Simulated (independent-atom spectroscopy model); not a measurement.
Calculated: angle-resolved photoelectron peak ratio of a uniform film on a substrate, with effective attenuation lengths from TPP-2M inelastic mean free paths (nominal band gaps) corrected for elastic scattering by the single-scattering albedo, Dirac-Hartree-Slater cross sections, magic-angle geometry in the dipole approximation. Angles are from the surface normal. Film Ag (9.71 g/cm³) on InP (4.81 g/cm³), photon energy 5414.7 eV, peaks Ag 2p3/2 (film) and In 2p3/2 (substrate).

Attenuation lengths: 2.20 nm for the film peak in the film, 1.85 nm for the substrate peak in the film and 2.98 nm in the substrate.

Q: The model is R = R∞·[1 − exp(−d/(L_f cos θ))]/exp(−d/(L_s cos θ)), with L_f and L_s the lengths of the film and substrate peaks in the film, and R∞ = 1.707 the ratio of the two bulk signals. How thick is the film?

| emission angle (°) | film/substrate ratio |
| --- | --- |
| 0 | 4.49 |
| 10 | 4.62 |
| 20 | 5.06 |
| 30 | 5.95 |
| 40 | 7.73 |
| 45 | 9.26 |
| 50 | 11.6 |
| 55 | 15.6 |

A: d = 2.5 nm. At normal emission 1 − exp(−d/L_f) = 0.679 and exp(−d/L_s) = 0.258, which gives R ≈ 4.49.
